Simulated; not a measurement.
**Trial structures of ReOs: starts and ends**

The calculation used an electronic-structure code, DFT PBE, scalar-relativistic, plane waves, PAW. Settings: cutoff 420 eV, Γ-centred meshes spaced at most about 0.3 Å⁻¹, and about 0.25 Å⁻¹ or finer for metals (2π included), Gaussian smearing. Collinear spin in cells that started with moments and kept them past the coarse steps, no spin elsewhere.

Each guess was relaxed in cell and atoms at zero pressure, within the symmetry of its start. These are static total energies at zero pressure. Coordination counts all near atoms (those within 1.25 times the shortest distance at each site; a plus sign parts nearer from farther groups).

| guess | made from | start group | V start (Å³/atom) | end group | V end (Å³/atom) | coordination at the end | gap on mesh (eV) | largest moment (μB) | E over the lowest end (meV/atom) |
| --- | --- | --- | --- | --- | --- | --- | --- | --- | --- |
| 1 | random cell | P6/mmm | 16.4 | P6/mmm | 16.1 | Re 2+6, Os 2+6 | 0 | - | 574 |
| 2 | TiCu type | P4/nmm | 16.6 | P4/nmm | 15.0 | Re 10+4, Os 10+4 | 0 | 0.2 | 0 |
| 3 | AlSb type | F-43m | 20.0 | ? | ? | ? | ? | ? | ? |
| 4 | NaBr type | Fm-3m | 15.5 | Fm-3m (rock salt) | 16.9 | Re 6, Os 6 | 0 | - | 901 |

Guess 3 as it starts:

```yaml
crystal:
  lattice:
    - [0.00000, 2.71342, 2.71342]
    - [2.71342, 0.00000, 2.71342]
    - [2.71342, 2.71342, 0.00000]
  atoms:
    - { symbol: Re, position: [0.75000, 0.75000, 0.75000] }
    - { symbol: Os, position: [0.00000, 0.00000, 0.00000] }
```

Question: Predict the end of this guess and its energy over the lowest end.

Answer: It ends in the zinc blende type, space group F-43m (No. 216), with a = 5.600 Å, 22.0 Å³/atom and no gap, without spin. It lies 0.87 eV/atom over the lowest end, above guess 1 and below guess 4. Counting all near atoms, this end has Re 4, Os 4 and the lowest (guess 2) has Re 10+4, Os 10+4.

```yaml
crystal:
  lattice:
    - [0.00000, 2.80022, 2.80022]
    - [2.80022, 0.00000, 2.80022]
    - [2.80022, 2.80022, 0.00000]
  atoms:
    - { symbol: Re, position: [0.75000, 0.75000, 0.75000] }
    - { symbol: Os, position: [0.00000, 0.00000, 0.00000] }
```

Energies over the elements count from the elements' standard structures at the same level, with no fitted energy shifts.

Question: Is the lowest end bound against the elements?

Answer: No: its formation energy is +0.51 eV/atom. A positive value: parting into the elements would lower its energy.

Spin–orbit coupling, which can matter for Os and Re, is left out. Another magnetic order may lie lower. Cells relaxed within their symmetry can be saddle points. A lower structure may well exist outside this small set. Some types were kept out of the candidates beforehand, so the set may lack a known form.

Time and hardware: 4 of the runs behind this (PBE cell relaxation; inputs of 2 to 4 atoms) took 27 s to 5.2 min of wall time each, on one thread of AMD EPYC 7R13 (Zen 3). Launch command: `dft run input.yaml --threads 1 --pin off --max-ram 2560MiB --backend cpu --events-out ev --progress --plain --runs-dir out`. The hosts were shared, so the times are rough. The program was a development build.
